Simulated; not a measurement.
Values for one crystal, relaxed and computed with an electronic-structure code at the PBEsol level (PAW); other levels are named.

Volume per atom: 12.72 Å³
Band gap: 1.71 eV (indirect)
Highest zone-centre frequency (without LO–TO term): 677 cm⁻¹
HSE06 gap on the PBEsol cell: 2.94 eV
Static dielectric constant ε0 (ions relaxed, cell fixed): 80.3 (xx = yy), 22.3 (zz)
Formation energy from the elements (no fitted shifts): -2.34 eV/atom
Electronic dielectric constant ε∞ (DFPT): 7.16 (xx = yy), 6.61 (zz)

Problem. Pick the material that matches.
A) MgAl2O4, spinel
B) GeO2, rutile
C) LaAlO3, cubic perovskite
D) TiPbO3, P4mm (Ti on 1b, Pb on 1a, O on 2c, O on 1b)

Solution. D, TiPbO3, P4mm (Ti on 1b, Pb on 1a, O on 2c, O on 1b)

The PBEsol relaxation kept the symmetry of its start; of distortions, only those at the zone centre were tested. No spin polarisation was allowed. The references are the lowest solids computed at this level, not always the standard phases (solids in place of the gases). Scalar-relativistic: spin–orbit coupling is off unless named, which matters more the heavier the elements.

Potentials: the earlier of the program's two PAW sets. The files were generated under PBE; for other functionals the program regenerates the frozen cores, and for LDA and PBEsol the local potential too.
